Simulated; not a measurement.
Data:

CrCuO2:
```
CELL_PARAMETERS angstrom
      4.92672     0.00000     0.00000
      0.00000     2.95698     0.00000
     -1.55358     0.00000     5.74489
ATOMIC_POSITIONS crystal
  Cu 0.00000 0.00000 0.00000
  Cr 0.50000 0.00000 0.50000
  O  0.10317 0.00000 0.31935
  O  0.89683 0.00000 0.68065
  Cu 0.50000 0.50000 0.00000
  Cr 0.00000 0.50000 0.50000
  O  0.60317 0.50000 0.31935
  O  0.39683 0.50000 0.68065
```
Starting moments (μB, in the order of the atoms Cu Cr O O Cu Cr O O): 0.0 2.7 0.0 0.0 0.0 -2.7 0.0 0.0.

This is the PBEsol-relaxed structure. x, y and z are the axes in which the lattice vectors are written.

Question: All from plane-wave PAW PBEsol, unless another level is named. Give the band gap.

Answer: 1.16 eV (indirect).

Question: What about the smallest direct gap on the standard path?

Answer: 1.49 eV.

Question: Predict the hole effective mass.

Answer: 1.6, 3.4, 5.3 mₑ (principal values).

Question: What about the conduction-band minimum?

Answer: off the standard path, at k = (0.354, 0.000, -0.188).

Question: Next, the weight of the conduction-edge state by species (Voronoi cells)?

Answer: Cr 56 %, Cu 26 %, O 18 %.

Question: Predict the valence-band maximum.

Answer: off the standard path, at k = (0.172, 0.401, -0.292).

Space group C2/m. The cell lies within 0.15 Å of space group R-3m, so the lower symmetry may be a remainder of the relaxation or due to the spin order. The PBEsol relaxation kept the symmetry of its start, as lowered by the spin order. Magnetic state: antiferromagnetic, chosen from 4 collinear starts compared on coarse meshes (ties went to the first, and starts can fall back to one state), not a proven ground state. No Hubbard U is applied.

Potentials: the later of the program's two PAW sets.
